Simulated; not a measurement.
YN (rock salt, Fm-3m) under volume change, r²SCAN (plane waves, PAW), scaled uniformly.

```json
[
 {"V (Å³/atom)": "13.348", "E − E(relaxed) (meV/atom)": "73.9", "P (GPa)": "19.45", "gap on the k-mesh (eV)": "0.40"},
 {"V (Å³/atom)": "13.788", "E − E(relaxed) (meV/atom)": "31.0", "P (GPa)": "11.93", "gap on the k-mesh (eV)": "0.47"},
 {"V (Å³/atom)": "14.228", "E − E(relaxed) (meV/atom)": "(withheld)", "P (GPa)": "(withheld)", "gap on the k-mesh (eV)": "(withheld)"},
 {"V (Å³/atom)": "14.669", "E − E(relaxed) (meV/atom)": "0.0", "P (GPa)": "-0.01", "gap on the k-mesh (eV)": "0.58"},
 {"V (Å³/atom)": "15.109", "E − E(relaxed) (meV/atom)": "6.7", "P (GPa)": "-4.72", "gap on the k-mesh (eV)": "0.63"},
 {"V (Å³/atom)": "15.549", "E − E(relaxed) (meV/atom)": "25.3", "P (GPa)": "-8.75", "gap on the k-mesh (eV)": "0.67"},
 {"V (Å³/atom)": "15.989", "E − E(relaxed) (meV/atom)": "(withheld)", "P (GPa)": "(withheld)", "gap on the k-mesh (eV)": "(withheld)"}
]
```

Complete the blanks.


- 15.989, E − E(relaxed) (meV/atom): 54.2
- 15.989, P (GPa): -12.21
- 15.989, gap on the k-mesh (eV): 0.71
- 14.228, E − E(relaxed) (meV/atom): 7.3
- 14.228, P (GPa): 5.50
- 14.228, gap on the k-mesh (eV): 0.53

What does a third-order Birch–Murnaghan fit give for V₀, B₀ and B′?

V₀ = 14.67 Å³/atom, B₀ = 169 GPa, B′ = 4.2.

How does the gap respond to pressure near equilibrium?

dE_g/d ln V ≈ 1.7 eV, so dE_g/dP = −(dE_g/d ln V)/B₀ ≈ -9.8 meV/GPa (for the gap sampled on this mesh).

The cell was relaxed with r²SCAN under the symmetry of its start. No spin polarisation was allowed. Scalar-relativistic: spin–orbit coupling is off unless named, which matters more the heavier the elements.

Potentials: the later of the program's two PAW sets.
